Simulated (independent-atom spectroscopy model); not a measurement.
X-ray reflectivity of Ga₂O₃ / SiC

Simulated: specular X-ray reflectivity by Parratt recursion with Névot-Croce roughness and Henke factors; no beam divergence or background; θ is the grazing angle of incidence, not 2θ. Photon energy 17479.3 eV; layers from the top.

```tsv
layer	density (g/cm³)	thickness (nm)	roughness of its top (nm)
Ga₂O₃	5.25	47	0.75
SiC	3.21	substrate	0.17
```

```tsv
θ (°)	log₁₀ R
0.06	-0.02
0.07	-0.02
0.08	-0.02
0.09	-0.03
0.1	-0.03
0.11	-0.04
0.12	-0.05
0.13	-0.06
0.14	-0.10
0.15	-0.39
0.16	-0.60
0.17	-1.23
0.18	-1.02
0.19	-1.35
0.2	-1.67
0.21	-1.41
0.22	-1.75
0.23	-2.12
0.24	-1.78
0.25	-1.91
0.26	-2.48
0.27	-2.25
0.28	-2.09
0.29	-2.41
0.3	-2.88
0.31	-2.45
0.32	-2.40
0.33	-2.83
0.34	-3.14
0.35	-2.69
0.36	-2.69
0.37	-3.17
0.38	-3.42
0.39	-2.94
0.4	-2.94
0.41	-3.44
0.42	-3.72
0.43	-3.19
0.44	-3.16
0.45	-3.65
0.46	-4.08
0.47	-3.44
0.48	-3.37
0.49	-3.81
0.5	-4.49
0.51	-3.71
0.52	-3.56
0.53	-3.93
0.54	-4.95
0.55	-4.00
0.56	-3.76
0.57	-4.03
0.58	-5.26
0.59	-4.32
0.6	-3.96
0.61	-4.14
0.62	-5.18
0.63	-4.71
0.64	-4.17
0.65	-4.25
```

The reflectivity stays below one half from 0.15° on. Away from its ends the grid shows 13 minima deeper than 0.02 in log₁₀ R, and log₁₀ R is -4.2 at 0.65°.
